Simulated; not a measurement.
Li3N:
Space group P6/mmm (No. 191); a = 3.607 Å, b = 3.607 Å, c = 3.845 Å, α = 90.00°, β = 90.00°, γ = 120.00°

```
atom  site  symmetry       x       y       z
----  ----  --------  ------  ------  ------
Li      1b     6/mmm  0.0000  0.0000  0.5000
Li      2c      -6m2  0.3333  0.6667  0.0000
N       1a     6/mmm  0.0000  0.0000  0.0000
```

Relaxed at zero pressure with DFT-PBEsol with PAW potentials.

Q: The volume is lowered by 9 % and shape and atoms relax at that volume. What pressure results, and how do the axes share the change?

A: 6.2 GPa; a -3.1 %, b -3.1 %, c -3.2 %; the energy rises by 17 meV/atom.

Q: The gap sampled on the k-mesh is 1.10 eV before. And after?

A: 1.36 eV.

Q: Give the new structure.

A: 
Space group P6/mmm (No. 191); a = 3.4967 Å, b = 3.4967 Å, c = 3.7231 Å, α = 90.00°, β = 90.00°, γ = 120.00°

| atom | site | symmetry | x | y | z |
|---|---|---|---|---|---|
| Li | 1b | 6/mmm | 0.0000 | 0.0000 | 0.5000 |
| Li | 2c | -6m2 | 0.3333 | 0.6667 | 0.0000 |
| N | 1a | 6/mmm | 0.0000 | 0.0000 | 0.0000 |

The phase is kept; no other phase was compared at this pressure.

Symmetry was held in the PBEsol relaxation. At this level the phase is dynamically unstable (imaginary phonons).

Potentials: the later of the program's two PAW sets.
